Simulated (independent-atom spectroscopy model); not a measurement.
**X-ray fluorescence of NaSrP₃O₉**

Material: NaSrP₃O₉, density 3.012 g/cm³ (from a DFT-relaxed cell). Calculated with the Sherman equation for a thick sample under monochromatic light: primary fluorescence only, ideal detector. Only a fixed set of main lines is modelled (Kα, Kβ; from Sc Lℓ, Lη, Lα, Lβ1-4,6,15, Lγ1-3; from Gd Mα and Mβ, which are rough), and Siegbahn partners within 80 eV are merged at their weighted mean. Lines under 1 keV or 0.3 % are left out.

Input settings:

```yaml
task: "xrf"
elements: ["Na", "Sr", "P", "O"]
counts: [1, 1, 3, 9]
density: 3.012   # g/cm^3
photon_energy: 20.216   # keV
incidence_angle: 60   # deg
take_off_angle: 40   # deg
```

Conditions: 20.216 keV photons, incidence 60°, take-off 40° from the surface.

| energy (keV) | assignment | relative intensity | depth (μm) |
| --- | --- | --- | --- |
| 14.142 | Sr Kα1,2 | 100.0 | 88 |
| 15.832 | Sr Kβ1,3 | 18.1 | 100 |
| 16.085 | Sr Kβ2 | 2.4 | 100 |

The depth is the 1/e sampling depth of each line in this geometry.

No peak is listed for Na, P, O: its lines are not excited, lie outside the range or fall under the cut.
